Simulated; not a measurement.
VSb2Te4:
```
CELL_PARAMETERS angstrom
      4.22425     0.00000     0.00000
     -2.11212     3.65830     0.00000
      0.00000     0.00000    47.00000
ATOMIC_POSITIONS crystal
  Te 0.00000 0.00000 0.61223
  Sb 0.66667 0.33333 0.42352
  Te 0.66667 0.33333 0.53197
  Sb 0.33333 0.66667 0.57648
  Te 0.33333 0.66667 0.46803
  V  0.00000 0.00000 0.50000
  Te 0.00000 0.00000 0.38777
```
The run is spin-polarised; directions of the spins, atom by atom: 0 0 0 0 0 ↑ 0.
The layer is periodic in x and y and isolated along z.

Relaxed with r²SCAN+D4. Special points in fractions of this cell's reciprocal vectors: Γ (0.000, 0.000, 0.000); M (0.500, 0.000, 0.000); K (0.333, 0.333, 0.000).

List the band energies nearest the valence-band maximum at these points for plane-wave PAW r²SCAN+D4.

In eV from the valence-band maximum; about four levels below and three above (degenerate sets whole), none deeper than 8.9 eV; points with the same levels are listed once.

| k | below | above |
|---|---|---|
| Γ ↑ | -0.76 -0.69 -0.69 -0.41 | 0.49 0.49 0.59 |
| M ↑ | -1.74 -0.91 -0.48 -0.45 | 0.66 1.08 1.26 |
| K ↑ | -1.85 -1.85 -0.75 -0.34 -0.34 | 1.36 1.36 1.51 |
| Γ ↓ | -1.48 -1.16 -1.16 -0.78 | 0.66 0.66 0.69 |
| M ↓ | -2.23 -2.05 -2.04 -1.71 | 0.80 1.37 1.54 |
| K ↓ | -2.85 -2.85 -2.38 -1.62 -1.62 | 1.58 1.61 1.61 |

Space group P-3m1 (MnBi2Te4-type). The layer was typed in or built on a layer type; whether it exists free-standing was not checked. Symmetry was held in the r²SCAN+D4 relaxation; whether a distortion lowers the energy is not shown. Spin order of the final state: ferromagnetic, the only order run, not a proven ground state. The cell computed holds one magnetic atom, so no antiferromagnetic order was within reach. Other orbital occupations within this spin state were not tried. No Hubbard U is applied. Scalar-relativistic: spin–orbit coupling is off unless named, which matters more the heavier the elements.

Potentials: the later of the program's two PAW sets.
